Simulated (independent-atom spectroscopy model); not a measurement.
Simulated microprobe data: single-scattering Monte Carlo (8000 tracks, Dirac elastic cross sections, Joy-Luo stopping), k-ratios against notional pure-element standards, absorption on the way out, no fluorescence or Coster-Kronig feeding. H to Be give no line.

Q: At 20 keV and take-off angle 52.5° a compound of density 2.778 g/cm³ gives the k-ratios K Kα 0.316, Hg Mα 0.400, P Kα 0.138. It holds only these elements. What is its simplest formula?

A: The composition follows by iterating the matrix correction: K₄HgP₂, with mass fractions K 37.3 %, Hg 47.9 %, P 14.8 %. The matrix corrections, mass fraction over k-ratio, are K 1.18, Hg 1.20, P 1.07; the escaping fractions of the generated X-rays are K 0.72, Hg 0.72, P 0.75.

Run: 0.92 s of CPU time on 1 thread of Intel(R) Xeon(R) Processor @ 2.60GHz (shared host), peak memory 0.87 GiB. The time includes the standards where they had not yet been cached.
